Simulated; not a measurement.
TePt (Cmcm), relaxed and computed with several functionals (plane waves, PAW).

```csv
functional,a (Å),c (Å),V (Å³/atom),ΔH_f (eV/atom)
PBE,3.994,3.929,21.11,-0.12
PBEsol,3.937,3.891,20.16,-0.15
r²SCAN,(withheld),(withheld),(withheld),(withheld)
```

Task: Complete the blanks.

Result: 
- r²SCAN, a (Å): 3.983
- r²SCAN, c (Å): 3.889
- r²SCAN, V (Å³/atom): 20.89
- r²SCAN, ΔH_f (eV/atom): -0.10

Typed or built starts, not in the databases checked: TePt, Cmcm (Te on 4c, Pt on 4c). All cells were relaxed under the symmetry of their starts (and spin orders); stability against distortions was not tested throughout. Rows with no word on spin ran without spin polarisation. Scalar-relativistic: spin–orbit coupling is off unless named, which matters more the heavier the elements.

Potentials: the later of the program's two PAW sets.

The program is a plane-wave DFT code.

Formation energies count from the lowest solids of the elements computed at the same level, not from gases.
